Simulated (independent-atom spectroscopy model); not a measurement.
## Ba₂SmCoCu₂O₇: ion backscattering

Material: Ba₂SmCoCu₂O₇, density 6.571 g/cm³ (from a DFT-relaxed cell). Simulated ion backscattering from a thin film (Rutherford cross sections with L'Ecuyer screening, mean atomic weights, no energy loss or resonances); ideal resolution, and atoms about as light as the ion give no peak.

Input settings:

```yaml
task: "rbs"
elements: ["Ba", "Sm", "Co", "Cu", "O"]
counts: [2, 1, 1, 2, 7]
density: 6.571   # g/cm^3
ion: "He"
ion_energy: 2.0   # MeV
scattering_angle: 150   # deg
```

Conditions: 2 MeV ⁴He ions, scattering angle 150°.

```tsv
energy (keV)	assignment	relative intensity	kinematic factor	cross section (b/sr)
770	O	6.5	0.3848	0.0850
1552	Co	11.6	0.7758	1.07
1581	Cu	26.8	0.7903	1.24
1794	Ba	100.0	0.8969	4.61
1811	Sm	61.2	0.9054	5.64
```
